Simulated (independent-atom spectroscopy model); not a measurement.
HoSiRe₂C: electron backscattering and penetration

Material: HoSiRe₂C, density 12.225 g/cm³ (from a DFT-relaxed cell). Monte Carlo simulation with 6000 electron tracks, free-atom Dirac elastic cross sections and the Joy-Luo stopping power; no straggling, secondaries or channelling.

Input settings:

```yaml
task: "sem"
elements: ["Ho", "Si", "Re", "C"]
counts: [1, 1, 2, 1]
density: 12.225   # g/cm^3
beam_energy: [5, 20, 50]   # keV
tilt: 0   # deg
```

Beam tilt 0° from the normal.

```
beam (keV)  backscatter coefficient  mean exit energy / beam energy  depth holding 99 % of tracks (nm)  median deposition depth (nm)  radius holding 90 % of exits (nm)
         5                     0.42                            0.75                                100                            29                                 45
        20                     0.45                            0.76                                800                           240                                410
        50                     0.47                            0.77                               3400                          1000                               1800
```

Run: 1.8 s of CPU time on 1 thread of Intel(R) Xeon(R) Processor @ 2.60GHz (shared host), peak memory 0.87 GiB.
